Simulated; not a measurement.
## KInO₂, first-principles data

KInO₂:
```
KInO2
1.0
    1.67985     0.96986     6.16239
   -1.67985     0.96986     6.16239
    0.00000    -1.93972     6.16239
K In O
1 1 2
Direct
  0.50000   0.50000   0.50000
  0.00000   0.00000   0.00000
  0.27108   0.27108   0.27108
  0.72892   0.72892   0.72892
```

Space group R-3m (No. 166); conventional cell a = b = 3.360 Å, c = 18.487 Å, α = β = 90.00°, γ = 120.00°.

Method: plane-wave PAW PBE. The cell and atoms are relaxed at this level. Other levels are named where they apply.

**Cell and energy**

```yaml
volume_per_atom: 15.06 Å³
density: 5.12 g/cm³
Formation energy from the elements (no fitted shifts): -1.54 eV/atom
```

**Electronic structure**

```yaml
band_gap: 2.10 eV (indirect)
valence_band_maximum: at L
conduction_band_minimum: at Γ
smallest_direct_gap_on_the_standard_path: 2.23 eV
```

The workflow started from a Materials Project entry (that database holds measured and hypothetical structures alike); the Crystallography Open Database copy checked does not list it. Whether it is the stable phase at ambient conditions was not checked. Symmetry was held in the PBE relaxation; whether a distortion lowers the energy is not shown. The references are the lowest solids computed at this level, not always the standard phases (solids in place of the gases). Scalar-relativistic: spin–orbit coupling is off unless named, which matters more the heavier the elements.

Potentials: the later of the program's two PAW sets.
